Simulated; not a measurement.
Input:

Input:
```yaml
crystal:
  lattice:
    - [-2.8574089089, 2.8574089089, 4.1354536886]
    - [2.8574089089, -2.8574089089, 4.1354536886]
    - [2.8574089089, 2.8574089089, -4.1354536886]
  atoms:
    - { symbol: Sr, position: [0.25, 0.75, 0.5] }
    - { symbol: Sr, position: [0.75, 0.25, 0.5] }
    - { symbol: Hf, position: [0.5, 0.5, 0.0] }
    - { symbol: Hf, position: [0.0, 0.0, 0.0] }
    - { symbol: O, position: [0.6925986986, 0.1925986986, 0.8851973973] }
    - { symbol: O, position: [0.3074013014, 0.8074013014, 0.1148026027] }
    - { symbol: O, position: [0.1925986986, 0.3074013014, 0.5] }
    - { symbol: O, position: [0.8074013014, 0.6925986986, 0.5] }
    - { symbol: O, position: [0.75, 0.75, 0.0] }
    - { symbol: O, position: [0.25, 0.25, 0.0] }
kpoints:
  mp_grid: { grid: [7, 7, 7] }
basis: { xc_grid: 2 }
hamiltonian:
  xc: pbesol
  pseudopotentials: { kind: paw }
scf:
  occupations: { method: gaussian, width: 0.01 }
relax:
  f_tol: 0.002
  max_steps: 60
  cell: { stress_tol: 0.015 }
output: { eigenvalues: true }
```

Output (shortened):

```
Pseudopotential: Sr, paw, valence charge 10
Pseudopotential: Hf, paw, valence charge 26
Pseudopotential: O, paw, valence charge 6
Functional definition: PBEsol
Crystal: 10 atoms, lattice volume = 135.060 Å³
Basis set: ecut = 420 eV, 2677 PW (Γ), exchange–correlation on 80×80×80 points (8 copies of the dense FFT grid, shifted against one another)
Bands: 65, of which v1, the nominal top of the filled ones, is band 54 counted from 1 (53 counted from 0)
Symmetry: 16 space group operations
Space group: I4/mcm (ITA 140), of the structure as read, at distance tolerance 5.1e-5 Å
k-points: 40 of 343
SCF iter   1: F=—  HF=-41564.420324 eV  |F-HF|=—  |Δ(HF+E_count)|=         —  Δρ=1.66e-2  dr2=3.16e-1  ethr=1.77e-3  ⟨swp⟩=8.3  Hψ=11080  notcnv=0  defer=11
preconditioner: auto → Resta (q_TF=auto, 2.628 Å⁻¹)
SCF iter   2: F=—  HF=-41564.346802 eV  |F-HF|=—  |Δ(HF+E_count)|=   7.35e-2  Δρ=3.36e-3  dr2=6.78e-3  ethr=2.93e-4  ⟨swp⟩=2.8  Hψ=5352  notcnv=0  defer=184
SCF iter   3: F=—  HF=-41564.345597 eV  |F-HF|=—  |Δ(HF+E_count)|=   1.20e-3  Δρ=1.20e-3  dr2=1.33e-3  ethr=6.27e-6  ⟨swp⟩=2.1  Hψ=4445  notcnv=0  defer=184
SCF iter   4: F=—  HF=-41564.345715 eV  |F-HF|=—  |Δ(HF+E_count)|=   1.18e-4  Δρ=4.96e-4  dr2=2.36e-4  ethr=1.23e-6  ⟨swp⟩=2.3  Hψ=4418  notcnv=0  defer=184
SCF iter   5: F=—  HF=-41564.345618 eV  |F-HF|=—  |Δ(HF+E_count)|=   9.65e-5  Δρ=1.15e-4  dr2=1.26e-5  ethr=2.19e-7  ⟨swp⟩=2.1  Hψ=4282  notcnv=0  defer=184
SCF iter   6: F=—  HF=-41564.345636 eV  |F-HF|=—  |Δ(HF+E_count)|=   1.81e-5  Δρ=4.36e-5  dr2=3.06e-6  ethr=1.17e-8  ⟨swp⟩=2.0  Hψ=4576  notcnv=0  defer=184
SCF iter   7: F=-41564.345636 eV  HF=-41564.345636 eV  |F-HF|=3.52e-9  |Δ(HF+E_count)|=   3.23e-7  Δρ=8.03e-6  dr2=9.57e-8  ethr=9.26e-11  ⟨swp⟩=11.5  Hψ=14878  notcnv=0
SCF 1 converged in 7 iterations: F = -41564.345636 eV  dr2 = 9.57e-8
relax step   1: F+E_penalty+E_count = -41564.34563609 eV  Δ(F+E_penalty+E_count) = +0.000e0 eV  max|allowed force component| = 1.051e-4 eV/Å  Δτ_max = 0.0000 Å  P = -0.021 GPa  Ω = 135.060 Å³  (7 SCF iters, dr2 threshold 1.00e-7 eV, accepted)
Crystal: 10 atoms, lattice volume = 135.033 Å³
Basis set: ecut = 420 eV, 2661 PW (Γ), exchange–correlation on 80×80×80 points (8 copies of the dense FFT grid, shifted against one another)
iter 1 solved again at ethr=1.12e-9 eV; its pass at ethr=3.10e-3 eV (dr2=1.20e-6 eV) is discarded
SCF iter   1: F=—  HF=-41564.345734 eV  |F-HF|=—  |Δ(HF+E_count)|=         —  Δρ=3.34e-5  dr2=9.54e-7  ethr=1.12e-9  ⟨swp⟩=2.5  Hψ=9881  notcnv=0
preconditioner: auto → Resta (q_TF=auto, 2.629 Å⁻¹)
SCF iter   2: F=—  HF=-41564.345741 eV  |F-HF|=—  |Δ(HF+E_count)|=   6.03e-6  Δρ=1.53e-5  dr2=2.08e-7  ethr=8.84e-10  ⟨swp⟩=2.0  Hψ=3738  notcnv=0
SCF iter   3: F=—  HF=-41564.345740 eV  |F-HF|=—  |Δ(HF+E_count)|=   2.26e-8  Δρ=7.66e-6  dr2=6.32e-8  ethr=1.92e-10  ⟨swp⟩=2.0  Hψ=3693  notcnv=0
SCF iter   4: F=—  HF=-41564.345740 eV  |F-HF|=—  |Δ(HF+E_count)|=   1.37e-9  Δρ=1.74e-6  dr2=4.39e-9  ethr=5.85e-11  ⟨swp⟩=2.0  Hψ=4749  notcnv=0
SCF iter   5: F=-41564.345740 eV  HF=-41564.345740 eV  |F-HF|=3.10e-9  |Δ(HF+E_count)|=   1.02e-9  Δρ=1.32e-6  dr2=1.95e-9  ethr=2.38e-12  ⟨swp⟩=5.5  Hψ=9522  notcnv=0
SCF 2 converged in 5 iterations: F = -41564.345740 eV  dr2 = 1.95e-9
relax step   2: F+E_penalty+E_count = -41564.34574048 eV  Δ(F+E_penalty+E_count) = -1.044e-4 eV  max|allowed force component| = 3.421e-5 eV/Å  Δτ_max = 0.0002 Å  P = +0.010 GPa  Ω = 135.033 Å³  energy of the carried Pulay correction = +1.022e-4 eV  (5 SCF …
Crystal: 10 atoms, lattice volume = 135.040 Å³
iter 1 solved again at ethr=5.35e-11 eV; its pass at ethr=3.10e-3 eV (dr2=5.78e-8 eV) is discarded
SCF iter   1: F=—  HF=-41564.345708 eV  |F-HF|=—  |Δ(HF+E_count)|=         —  Δρ=5.89e-6  dr2=3.78e-8  ethr=5.35e-11  ⟨swp⟩=2.0  Hψ=9592  notcnv=0
preconditioner: auto → Resta (q_TF=auto, 2.629 Å⁻¹)
SCF iter   2: F=—  HF=-41564.345714 eV  |F-HF|=—  |Δ(HF+E_count)|=   6.18e-6  Δρ=2.47e-6  dr2=1.04e-8  ethr=3.50e-11  ⟨swp⟩=2.0  Hψ=4320  notcnv=0
SCF iter   3: F=—  HF=-41564.345714 eV  |F-HF|=—  |Δ(HF+E_count)|=   2.85e-9  Δρ=1.33e-6  dr2=2.32e-9  ethr=9.67e-12  ⟨swp⟩=2.1  Hψ=3909  notcnv=0
SCF iter   4: F=-41564.345714 eV  HF=-41564.345714 eV  |F-HF|=2.18e-11  |Δ(HF+E_count)|=  6.18e-10  Δρ=2.55e-7  dr2=9.57e-11  ethr=1.00e-12  ⟨swp⟩=5.0  Hψ=9633  notcnv=0
SCF 3 converged in 4 iterations: F = -41564.345714 eV  dr2 = 9.57e-11
relax step   3: F+E_penalty+E_count = -41564.34571422 eV  Δ(F+E_penalty+E_count) = +2.626e-5 eV  max|allowed force component| = 1.911e-5 eV/Å  Δτ_max = 0.0000 Å  P = +0.001 GPa  Ω = 135.040 Å³  energy of the carried Pulay correction = +7.564e-5 eV  (4 SCF …
Crystal: 10 atoms, lattice volume = 135.040 Å³
iter 1 solved again at ethr=1.02e-6 eV; its pass at ethr=3.10e-3 eV (dr2=1.10e-3 eV) is discarded
SCF iter   1: F=—  HF=-41564.345602 eV  |F-HF|=—  |Δ(HF+E_count)|=         —  Δρ=4.82e-6  dr2=2.40e-8  ethr=1.02e-6  ⟨swp⟩=4.4  Hψ=18722  notcnv=0
preconditioner: auto → Resta (q_TF=auto, 2.629 Å⁻¹)
SCF iter   2: F=—  HF=-41564.345610 eV  |F-HF|=—  |Δ(HF+E_count)|=   8.54e-6  Δρ=4.33e-6  dr2=1.95e-8  ethr=2.22e-11  ⟨swp⟩=4.3  Hψ=8269  notcnv=0
SCF iter   3: F=—  HF=-41564.345610 eV  |F-HF|=—  |Δ(HF+E_count)|=   3.91e-9  Δρ=1.91e-6  dr2=3.60e-9  ethr=1.81e-11  ⟨swp⟩=2.0  Hψ=3299  notcnv=0
SCF iter   4: F=—  HF=-41564.345610 eV  |F-HF|=—  |Δ(HF+E_count)|=  5.24e-10  Δρ=6.35e-7  dr2=4.31e-10  ethr=3.33e-12  ⟨swp⟩=2.0  Hψ=3298  notcnv=0
SCF iter   5: F=—  HF=-41564.345610 eV  |F-HF|=—  |Δ(HF+E_count)|=  1.46e-11  Δρ=2.53e-7  dr2=8.67e-11  ethr=1.00e-12  ⟨swp⟩=2.0  Hψ=3245  notcnv=0
SCF iter   6: F=—  HF=-41564.345610 eV  |F-HF|=—  |Δ(HF+E_count)|=  4.37e-11  Δρ=2.09e-7  dr2=5.88e-11  ethr=1.00e-12  ⟨swp⟩=1.0  Hψ=2649  notcnv=0
SCF iter   7: F=—  HF=-41564.345610 eV  |F-HF|=—  |Δ(HF+E_count)|=  2.18e-11  Δρ=8.13e-8  dr2=9.97e-12  ethr=1.00e-12  ⟨swp⟩=5.7  Hψ=12448  notcnv=0
SCF iter   8: F=-41564.345610 eV  HF=-41564.345610 eV  |F-HF|=2.18e-11  |Δ(HF+E_count)|=  7.28e-12  Δρ=3.35e-8  dr2=1.44e-12  ethr=1.00e-12  ⟨swp⟩=6.0  Hψ=10752  notcnv=0
SCF 4 converged in 8 iterations: F = -41564.345610 eV  dr2 = 1.44e-12
relax step   4: F+E_penalty+E_count = -41564.34561009 eV  Δ(F+E_penalty+E_count) = +1.041e-4 eV  max|allowed force component| = 2.307e-5 eV/Å  Δτ_max = 0.0000 Å  P =  0.000 GPa  Ω = 135.040 Å³  stress off target by 2.63e-3 GPa  SCF on the basis re-selected at …
basis re-selected at this cell: Δ(F+E_penalty+E_count) = +1.041e-4 eV, ΔP = -0.001 GPa vs the last step
the relaxation is at rest under the 16 symmetry operations that the run kept from its start: a minimum is not shown …
SCF converged after 8 iterations
Free energy (F): -41564.345610 eV
Harris-Foulkes:  -41564.345610 eV  (|F-HF|=2.18e-11)
Internal energy: -41564.345610 eV  (E = F + TS)
E sigma→0 (E₀):  -41564.345610 eV
Fermi energy:    13.007282 eV
--- Per-component energies (eV) ---
  E_band       = -212.690457
  E_kinetic    = 2387.796876
  E_local      = -16079.619221  (includes V_loc(G=0)·N_el)
  E_nonlocal   = -1777.060673
  E_hartree    = 7068.660782
  E_xc         = -1380.163681
  E_vxc        = -1421.683102  (∫ρ·V_xc dr)
  E_paw        = -19818.876450  (= ΣΔE_a)
  E_vpaw       = 2540.539416  (= ΣTr[D̂ρ^β])
  E_aug_tail   = 0.014781  (compensation charges beyond the density's cutoff)
  E_ewald      = -11968.080629
  E_core_change = 2.982605  (= ΣΔE_core)
  E_smearing   =  0.000000  (= −TS)
  E_closure    = 0.000000  (closes the sum)
  Σ components = -41564.345610   (vs F -41564.345610, Δ=0.00e0)
  [band-id]    e_kinetic+e_local+e_nonlocal+2·e_hartree+e_vxc+e_vpaw+e_augmentation_tail = -212.690359   (vs E_band -212.690457, Δ=9.84e-5)
--- Forces (eV/Å), atoms counted from 1 ---
  atom   1  Sr     0.00000000     0.00000000     0.00000000
  atom   2  Sr     0.00000000     0.00000000     0.00000000
  atom   3  Hf     0.00000000     0.00000000     0.00000000
  atom   4  Hf     0.00000000     0.00000000     0.00000000
  atom   5  O      0.00002307     0.00002307     0.00000000
  atom   6  O     -0.00002307    -0.00002307     0.00000000
  atom   7  O     -0.00002307     0.00002307     0.00000000
  atom   8  O      0.00002307    -0.00002307     0.00000000
  atom   9  O      0.00000000     0.00000000     0.00000000
  atom  10  O      0.00000000     0.00000000     0.00000000
  max |Σ_I F_I| component: 6.72e-18 eV/Å
--- Stress (GPa, compression-positive) ---
       -0.001612       0.000000       0.000000
        0.000000      -0.001612       0.000000
        0.000000       0.000000       0.002632
  P = ⅓ Tr σ = -0.0002 GPa (-0.002 kbar)
--- Band table (eV; the first three rows and the last of 40) ---
  k-point 0: bands = ["-48.5376", "-48.5350", "-21.3463", "-21.3073", "-17.5377", "-17.5108", "-17.5108", "-17.4016", "-17.3626", "-17.3626", "-5.7006", "-5.4081", "-5.0739", "-4.3771", "-4.3771", "-4.3309", "-3.6285", "-3.6285", "-3.3613", "-3.1941", …
  k-point 1: bands = ["-48.5374", "-48.5352", "-21.3442", "-21.3096", "-17.5391", "-17.5124", "-17.4817", "-17.4005", "-17.3923", "-17.3614", "-5.7137", "-5.3392", "-5.0358", "-4.5424", "-4.4471", "-4.4225", "-3.5800", "-3.4884", "-3.3567", "-3.2209", …
  k-point 2: bands = ["-48.5370", "-48.5356", "-21.3396", "-21.3147", "-17.5423", "-17.5159", "-17.4579", "-17.4149", "-17.3980", "-17.3589", "-5.8092", "-5.1875", "-4.9132", "-4.9116", "-4.6276", "-4.4523", "-3.4682", "-3.3465", "-3.2544", "-3.2538", …
  k-point 39: bands = ["-48.5369", "-48.5358", "-21.3340", "-21.3211", "-17.5436", "-17.5098", "-17.5092", "-17.3908", "-17.3658", "-17.3653", "-5.9659", "-5.3779", "-4.9577", "-4.6844", "-4.6373", "-4.4009", "-3.4145", "-3.3491", "-3.3010", "-3.0558", …
--- Relaxed structure (3 steps of the walk, 3 accepted, 1 SCFs on fresh bases) ---
  F+E_penalty+E_count = -41564.34561009 eV   max|allowed force component| = 2.307e-5 eV/Å   (the final SCF, on the basis selected at the relaxed cell)
  cell:  # Å, volume = 135.0401 Å³
    - [-2.8571425159064234, 2.8571425159064234, 4.135605231692151]
    - [2.8571425159064234, -2.8571425159064234, 4.135605231692151]
    - [2.8571425159064234, 2.8571425159064234, -4.135605231692151]
  atoms:
    - { symbol: Sr, position: [0.24999999999999997, 0.7499999999999999, 0.49999999999999994] }
    - { symbol: Sr, position: [0.7499999999999999, 0.24999999999999997, 0.49999999999999994] }
    - { symbol: Hf, position: [0.49999999999999994, 0.49999999999999994, 0.0] }
    - { symbol: Hf, position: [0.0, 0.0, 0.0] }
    - { symbol: O, position: [0.6925714340439524, 0.19257143404395238, 0.8851428680879048] }
    - { symbol: O, position: [0.30742856595604756, 0.8074285659560476, 0.11485713191209523] }
    - { symbol: O, position: [0.19257143404395238, 0.3074285659560476, 0.5] }
    - { symbol: O, position: [0.8074285659560475, 0.6925714340439524, 0.5] }
    - { symbol: O, position: [0.75, 0.75, 0.0] }
    - { symbol: O, position: [0.24999999999999997, 0.24999999999999997, 0.0] }
```

Cost: very roughly 2.5 core-minutes on shared cores.

The workflow started from a Materials Project entry (that database holds measured and hypothetical structures alike); the Crystallography Open Database copy checked does not list it. COD files the formula under space group No. 62, 63, 221. Its standing as an ambient phase is unchecked. Symmetry was held in the PBEsol relaxation; whether a distortion lowers the energy is not shown. The run is not spin-polarised. Scalar-relativistic: spin–orbit coupling is off unless named, which matters more the heavier the elements.

Potentials: the later of the program's two PAW sets.

The program is a plane-wave DFT code.
